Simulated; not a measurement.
According to DFT-r²SCAN with PAW potentials, InAs in the wurtzite structure (P6_3mc) relaxes to a = 4.310 Å, c = 7.083 Å. In has 4 nearest neighbours from 2.64 Å (tetrahedral); As has 4 nearest neighbours from 2.64 Å (tetrahedral).

It is gapped at this level: 0.14 eV (direct). The valence maximum lies at Γ and the conduction minimum at Γ. HSE06 on the same cell gives 0.40 eV. Gap from r²SCAN with spin–orbit coupling: 0.04 eV. Electrons at the band edge weigh 0.011, 0.011, 0.015 mₑ (principal values).

The bulk modulus is 56.9 GPa. Bader charges are In +0.85, As -0.85 e.

The workflow started from a Materials Project entry (that database holds measured and hypothetical structures alike); the Crystallography Open Database copy checked does not list it. It is not the phase usual at ambient conditions (space group No. 216). Symmetry was held in the r²SCAN relaxation; whether a distortion lowers the energy is not shown. Scalar-relativistic: spin–orbit coupling is off unless named, which matters more the heavier the elements.

Potentials: the later of the program's two PAW sets.
